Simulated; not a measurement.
ZnSnO₃ (LiNbO3 type, space group R3c)

```yaml
crystal:
  lattice:
    - [2.63915, 1.52372, 4.66998]
    - [-2.63915, 1.52372, 4.66998]
    - [0.00000, -3.04743, 4.66998]
  atoms:
    - { symbol: Zn, position: [0.29492, 0.29492, 0.29492] }
    - { symbol: Zn, position: [0.79492, 0.79492, 0.79492] }
    - { symbol: Sn, position: [0.01257, 0.01257, 0.01257] }
    - { symbol: Sn, position: [0.51257, 0.51257, 0.51257] }
    - { symbol: O, position: [0.72151, 0.11607, 0.40522] }
    - { symbol: O, position: [0.40522, 0.72151, 0.11607] }
    - { symbol: O, position: [0.11607, 0.40522, 0.72151] }
    - { symbol: O, position: [0.90522, 0.61607, 0.22151] }
    - { symbol: O, position: [0.22151, 0.90522, 0.61607] }
    - { symbol: O, position: [0.61607, 0.22151, 0.90522] }
```

The slice is a (1 -1 0 2) plane (indices of the conventional cell) through the point (0.222, 0.905, 0.616) (fractional), spanned by u = [1 0 -1] and v = [010] in vectors of this cell: u (5.28 Å) and v (5.58 Å, at 90° to u). It covers one period; positions are fractions (u, v).

The numbers are results of PBEsol (plane waves to 420 eV, PAW, scalar-relativistic), not measurements. k mesh 8×8×8. Inside the PAW spheres the values are not all-electron values, and peaks at nuclei hang on which shells count as valence. ZnSnO3 was placed on the LiNbO3 prototype, a structure in which it is known from high-pressure synthesis. ZnSnO3 was relaxed with its symmetry unable to fall.

Three fields on this plane, each scaled to ten steps between its own extremes (0 low, 9 high; the total valence density on a logarithmic scale, the potential cut 8 eV below its top; x marks points blanked near nuclei; v = 0 in the bottom row):

Map A
```
|xxxx3100000000000000027xxx|
|xxxx1000000001110000025xxx|
|xxx000000000111110000138xx|
|x3100000000011110000001367|
|21000000000011110000000122|
|00000000000000000000000000|
|0000xxx0000000000000000000|
|0000xxx0000000000000000000|
|0000xxx0000000000000122210|
|00000000000000000001357x31|
|000000000000000000136xxxxx|
|x1000000000000000024xxxxxx|
|xx100000000000000025xxxxxx|
|xx300000000000000025xxxxxx|
|xx310000000000000013xxxxxx|
|x7200000111000000001xxxxxx|
|941000001111000000000xxxxx|
|42000000111100000000002x76|
|10000000011100000000001222|
|00000000000000000000000010|
|00000000000000000xxx000000|
|00000000000000000xxx000000|
|22210000000000000xxx000001|
|x7531000000000000000000002|
|xxx831000000000000000000xx|
|xxxx6210000000000000001xxx|
|xxxx7210000000000000013xxx|
|xxxx6210000000000000026xxx|
```

Map B
```
|xxxx8531000123333333458xxx|
|xxxx7532111223444333357xxx|
|xxx865432222344444333457xx|
|x8876654332334455444334678|
|66777776543334455554433456|
|55679998654334455555433334|
|4578xxx9764333445565543333|
|4579xxx9865333344555544444|
|5679xxx9865322233455556665|
|76689998764321122345678x87|
|876678776543211123457xxxxx|
|x8655665543210001246xxxxxx|
|xx654444433210001247xxxxxx|
|xx643333332210001257xxxxxx|
|xx643333333210001257xxxxxx|
|x7543334443321111346xxxxxx|
|864333444443222233568xxxxx|
|65434445554432334566788x87|
|43344555554433446777776665|
|33345555544334467899876543|
|33445655443334579xxx975433|
|44445554433334679xxx976444|
|66555544322234679xxx976556|
|x8765433211234578999876678|
|xxx864321111235677877678xx|
|xxxx7531000123455665567xxx|
|xxxx8531000112344444568xxx|
|xxxx8531000112333333468xxx|
```

Map C
```
|xxxx5778899999987666776xxx|
|xxxx4556688999987666787xxx|
|xxx211234678998766566777xx|
|x2100000146788865544567775|
|41000000014688764212457776|
|40000000002577653000256776|
|2000xxx0001567652000146775|
|2000xxx0000467653000256775|
|2000xxx0001467765323456665|
|20000000002578776555555x44|
|200000000046888877766xxxxx|
|x2100000036789998887xxxxxx|
|xx421002467899999987xxxxxx|
|xx554445689999999887xxxxxx|
|xx776667789999988776xxxxxx|
|x7876667889999876554xxxxxx|
|677665667899986532112xxxxx|
|78755455678886410000002x47|
|87642124577875200000001467|
|76530002567763000000000367|
|76520001467752000xxx000157|
|76530002567752000xxx000046|
|66653234567752000xxx000146|
|x5555556678763000000000244|
|xxx667778888751000000002xx|
|xxxx7888899986410000002xxx|
|xxxx7899999998642100234xxx|
|xxxx6889999999875444565xxx|
```

**Question.** Assign the maps to these fields: density of the highest valence band (whole band, smooth part); valence electron density; electrostatic potential energy of an electron, from the cell's mean.

**Answer.** A is the density of the highest valence band (whole band, smooth part); B is the valence electron density; C is the electrostatic potential energy of an electron, from the cell's mean.
